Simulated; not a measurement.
SrO:
```xyz
4
Lattice="4.1714 0.0000 0.0000 -2.0857 3.6125 0.0000 0.0000 0.0000 31.0000" Properties=species:S:1:pos:R:3 pbc="T T F"
Sr     0.0000     2.4083    14.2055
O      2.0857     1.2042    14.3259
O      0.0000     2.4083    16.6741
Sr     2.0857     1.2042    16.7945
```
The layer is periodic in x and y and isolated along z.

Relaxed with PBE. Special points in fractions of this cell's reciprocal vectors: Γ (0.000, 0.000, 0.000); M (0.500, 0.000, 0.000); K (0.333, 0.333, 0.000).

Question: List the band energies nearest the valence-band maximum at these points for plane-wave PAW PBE.

Answer: In eV from the valence-band maximum; about four levels below and three above (degenerate sets whole), none deeper than 8.9 eV; … stands for higher levels left out; points with the same levels are listed once.

```csv
k,below,above
Γ,-1.00 -1.00 -0.68 -0.68,1.99 2.56 …
M,-0.71 -0.64 -0.36 -0.19,…
K,-0.67 -0.67 -0.37 0.00,…
```

Space group P-3m1. The layer was typed in or built on a layer type; whether it exists free-standing was not checked. The PBE relaxation kept the symmetry of its start; its stability against distortions is not shown here. Scalar-relativistic: spin–orbit coupling is off unless named, which matters more the heavier the elements.

Potentials: the later of the program's two PAW sets.
